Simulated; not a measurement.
Given:

CaSi2:
```yaml
crystal:
  lattice:
    - [1.92157, 1.10942, 5.28249]
    - [-1.92157, 1.10942, 5.28249]
    - [0.00000, -2.21884, 5.28249]
  atoms:
    - { symbol: Ca, position: [0.00000, 0.00000, 0.00000] }
    - { symbol: Si, position: [0.80259, 0.80259, 0.80259] }
    - { symbol: Si, position: [0.19741, 0.19741, 0.19741] }
```

This is the PBE-relaxed structure.

Task: All from PBE (plane waves, PAW), unless another level is named. Give the Young's modulus.

Result: 111 GPa.

Task: Next, the highest zone-centre frequency?

Result: 12.32 THz.

Space group R-3m. The workflow started from a Materials Project entry (that database holds measured and hypothetical structures alike); the Crystallography Open Database copy checked does not list it. COD files the formula under space group No. 164, so this cell is another polymorph or a model. Its standing as an ambient phase is unchecked. Symmetry was held in the PBE relaxation; of distortions, only those at the zone centre were tested. As this level gives no gap, phonon frequencies hold no LO–TO term and depend on the k-mesh and smearing (Fermi–Dirac, 0.1 eV here).

Potentials: the later of the program's two PAW sets.
